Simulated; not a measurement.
A run. Input:

Input:
```yaml
crystal:
  lattice:
    - [0.0, 2.8299474479, 2.8299474479]
    - [2.8299474479, 0.0, 2.8299474479]
    - [2.8299474479, 2.8299474479, 0.0]
  atoms:
    - { symbol: Ta, position: [0.0, 0.0, 0.0] }
    - { symbol: Zr, position: [0.5, 0.5, 0.5] }
kpoints:
  mp_grid: { grid: [13, 13, 13] }
  band_path:
    path:
      - [[0.0, 0.0, 0.0], [0.5, 0.0, 0.5], [0.625, 0.25, 0.625]]  # Γ-X-U
      - [[0.375, 0.375, 0.75], [0.0, 0.0, 0.0], [0.5, 0.5, 0.5], [0.5, 0.25, 0.75], [0.5, 0.0, 0.5]]  # K-Γ-L-W-X
    npoints: 18
basis: { xc_grid: 2 }
hamiltonian:
  xc: pbe
  pseudopotentials: { paw: { folder: ./paw }, kind: paw }
scf:
  n_extra_bands: 8
  convergence: { dr2_threshold: 0.0000000001 }
  occupations: { method: gaussian, width: 0.1 }
checkpoint: { write: metal.run }
output:
  forces: true
  stress: true
  eigenvalues: true
  cutoff_correction: 700 eV
  dos:
    e_range: [-15.0, 12.0]
    de: 0.05
    nscf_kmesh: { grid: [19, 19, 19] }
    projected: { site_lists: { cell: [Ta, Zr] } }
```

Output (shortened):

```
Pseudopotential: Ta, paw, valence charge 13
Pseudopotential: Zr, paw, valence charge 12
Functional definition: PBE
Crystal: 2 atoms, lattice volume = 45.328 Å³
Basis set: ecut = 420 eV, 893 PW (Γ), exchange–correlation on 54×54×54 points (8 copies of the dense FFT grid, shifted against one another)
Bands: 21, of which v1, the nominal top of the filled ones, is band 13 counted from 1 (12 counted from 0)
Symmetry: 48 space group operations
Space group: Fm-3m (ITA 225), of the structure as read, at distance tolerance 3.6e-5 Å
k-points: 84 of 2197
SCF iter   1: F=—  HF=-14115.013743 eV  |F-HF|=—  |Δ(HF+E_count)|=         —  Δρ=4.17e-2  dr2=1.12e0  ethr=3.10e-3  ⟨swp⟩=5.1  Hψ=7762  notcnv=0  defer=23
preconditioner: auto → Kerker (q_TF=auto, 2.471 Å⁻¹)
SCF iter   2: F=—  HF=-14114.875216 eV  |F-HF|=—  |Δ(HF+E_count)|=   1.39e-1  Δρ=2.56e-2  dr2=4.31e-1  ethr=3.10e-3  ⟨swp⟩=1.3  Hψ=2475  notcnv=0  defer=40
SCF iter   3: F=—  HF=-14114.803650 eV  |F-HF|=—  |Δ(HF+E_count)|=   7.16e-2  Δρ=2.20e-3  dr2=1.34e-3  ethr=1.72e-3  ⟨swp⟩=2.1  Hψ=2520  notcnv=0  defer=109
SCF iter   4: F=—  HF=-14114.803482 eV  |F-HF|=—  |Δ(HF+E_count)|=   1.68e-4  Δρ=5.67e-4  dr2=2.66e-4  ethr=5.37e-6  ⟨swp⟩=2.0  Hψ=2713  notcnv=0  defer=121
SCF iter   5: F=—  HF=-14114.803448 eV  |F-HF|=—  |Δ(HF+E_count)|=   3.43e-5  Δρ=8.78e-5  dr2=2.58e-6  ethr=1.06e-6  ⟨swp⟩=2.0  Hψ=1913  notcnv=0  defer=121
SCF iter   6: F=—  HF=-14114.803451 eV  |F-HF|=—  |Δ(HF+E_count)|=   2.98e-6  Δρ=1.57e-5  dr2=1.27e-7  ethr=1.03e-8  ⟨swp⟩=2.3  Hψ=2519  notcnv=0  defer=122
SCF iter   7: F=—  HF=-14114.803451 eV  |F-HF|=—  |Δ(HF+E_count)|=   1.53e-9  Δρ=2.67e-6  dr2=2.54e-9  ethr=5.08e-10  ⟨swp⟩=2.5  Hψ=2346  notcnv=0  defer=122
SCF iter   8: F=—  HF=-14114.803451 eV  |F-HF|=—  |Δ(HF+E_count)|=  8.69e-10  Δρ=5.29e-7  dr2=1.19e-10  ethr=1.00e-12  ⟨swp⟩=9.9  Hψ=7079  notcnv=0
SCF iter   9: F=-14114.803451 eV  HF=-14114.803451 eV  |F-HF|=1.82e-12  |Δ(HF+E_count)|=  2.73e-11  Δρ=1.25e-7  dr2=8.13e-12  ethr=1.00e-12  ⟨swp⟩=4.0  Hψ=4498  notcnv=0
SCF 1 converged in 9 iterations: F = -14114.803451 eV  dr2 = 8.13e-12
NSCF: frozen V_eff on 110 k-points
NSCF: frozen V_eff on 220 k-points
SCF converged after 9 iterations
Free energy (F): -14114.803451 eV
Harris-Foulkes:  -14114.803451 eV  (|F-HF|=1.82e-12)
Internal energy: -14114.783549 eV  (E = F + TS)
E sigma→0 (E₀):  -14114.793500 eV
Entropy (-TS):   -0.019902 eV (-9.951 meV/atom)
Estimated correction to a cutoff of 700 eV: -0.000761 eV
Fermi energy:    14.065370 eV
--- Per-component energies (eV) ---
  E_band       = -255.965451
  E_kinetic    = 710.376363
  E_local      = -1359.009430  (includes V_loc(G=0)·N_el)
  E_nonlocal   = 65.467254
  E_hartree    = 469.679543
  E_xc         = -474.691979
  E_vxc        = -414.846705  (∫ρ·V_xc dr)
  E_paw        = -11268.594097  (= ΣΔE_a)
  E_vpaw       = -197.312025  (= ΣTr[D̂ρ^β])
  E_aug_tail   = 0.000069  (compensation charges beyond the density's cutoff)
  E_ewald      = -2258.011272
  E_smearing   = -0.019902  (= −TS)
  E_closure    = 0.000000  (closes the sum)
  Σ components = -14114.803451   (vs F -14114.803451, Δ=0.00e0)
  [band-id]    e_kinetic+e_local+e_nonlocal+2·e_hartree+e_vxc+e_vpaw+e_augmentation_tail = -255.965388   (vs E_band -255.965451, Δ=6.27e-5)
--- Forces (eV/Å), atoms counted from 1 ---
  atom   1  Ta     0.00000000     0.00000000     0.00000000
  atom   2  Zr     0.00000000     0.00000000     0.00000000
  max |Σ_I F_I| component: 0.0 eV/Å
--- Stress (GPa, compression-positive) ---
       -0.000682       0.000000       0.000000
        0.000000      -0.000682       0.000000
        0.000000       0.000000      -0.000682
  P = ⅓ Tr σ = -0.0007 GPa (-0.007 kbar)
--- Band table (eV; the first three rows and the last of 84) ---
  k-point 0: bands = ["-53.4983", "-33.9539", "-20.0178", "-20.0178", "-20.0178", "-12.0030", "-12.0030", "-12.0030", "8.0226", "12.0171", "12.0171", "12.2461", "12.2461", "12.2461", "19.9521", "19.9521", "19.9521", "21.1265", "22.3877", "22.3877", "24.7780"]
  k-point 1: bands = ["-53.4982", "-33.9538", "-20.0186", "-20.0176", "-20.0176", "-12.0124", "-12.0070", "-12.0070", "8.1464", "12.0971", "12.0971", "12.2290", "12.3279", "12.3279", "19.7513", "19.8242", "19.8242", "21.3578", "21.7670", "21.7670", "24.2511"]
  k-point 2: bands = ["-53.4980", "-33.9535", "-20.0211", "-20.0172", "-20.0172", "-12.0384", "-12.0181", "-12.0181", "8.5096", "12.1927", "12.3345", "12.3345", "12.5699", "12.5699", "19.2014", "19.4442", "19.4442", "20.6313", "20.6313", "22.0111", "23.0067"]
  k-point 83: bands = ["-53.4965", "-33.9472", "-20.0648", "-20.0617", "-20.0193", "-12.0966", "-12.0500", "-12.0428", "11.9055", "11.9453", "12.3917", "12.9059", "14.6302", "15.4635", "16.3099", "17.2424", "17.6790", "18.3452", "18.5407", "18.9607", "23.3004"]
```

Cost: around 13 core-seconds (rough) on shared cores.

The start of the workflow was typed in or built on a structure type; neither database checked (COD, Materials Project) lists it. Its standing as an ambient phase is unchecked. The PBE relaxation kept the symmetry of its start; whether a distortion lowers the energy is not shown. The run is not spin-polarised. Its formation energy is positive at this level, so the cell may be metastable or incomplete. Spin–orbit coupling is left out wherever it is not named.

Potentials: the earlier of the program's two PAW sets.

The program is a plane-wave DFT code.
